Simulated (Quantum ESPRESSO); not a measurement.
Cs2LiLaCl6, space group Fm-3m (No. 225):

```
CELL_PARAMETERS angstrom
      0.00000     5.42738     5.42738
      5.42738     0.00000     5.42738
      5.42738     5.42738     0.00000
ATOMIC_POSITIONS crystal
  Cs 0.75000 0.75000 0.75000
  Cs 0.25000 0.25000 0.25000
  Li 0.50000 0.50000 0.50000
  La 0.00000 0.00000 0.00000
  Cl 0.74384 0.25616 0.25616
  Cl 0.25616 0.74384 0.74384
  Cl 0.25616 0.74384 0.25616
  Cl 0.74384 0.25616 0.74384
  Cl 0.25616 0.25616 0.74384
  Cl 0.74384 0.74384 0.25616
```
The geometry is a computed Materials Project entry, not a measured one. It is Cs2LiLaCl6 in Fm-3m; whether this form has been observed was not checked. Stability against distortions was not tested. The run has no spin polarisation.

```tsv
site	Wyckoff letter	site symmetry
Cs	c	-43m
Li	b	m-3m
La	a	m-3m
Cl	e	4mm
```

Cores are frozen. Against all-electron runs on small test molecules, this scheme's |Vzz| missed by −3 to −9 % on Cl.

Task: Where does symmetry force the field gradient to vanish or to be axial, and what does PBE PAW (JTH datasets; density from pw.x of a modified build of Quantum ESPRESSO, gradients reconstructed from it by a script) give?

Result: 
```csv
site,by symmetry,Vzz (a.u.),η_Q
Cs,vanishes (cubic site),0,–
Li,vanishes (cubic site),0,–
La,vanishes (cubic site),0,–
Cl,"axial, η = 0 (an axis of order 3 or more)",0.314,0.00
```
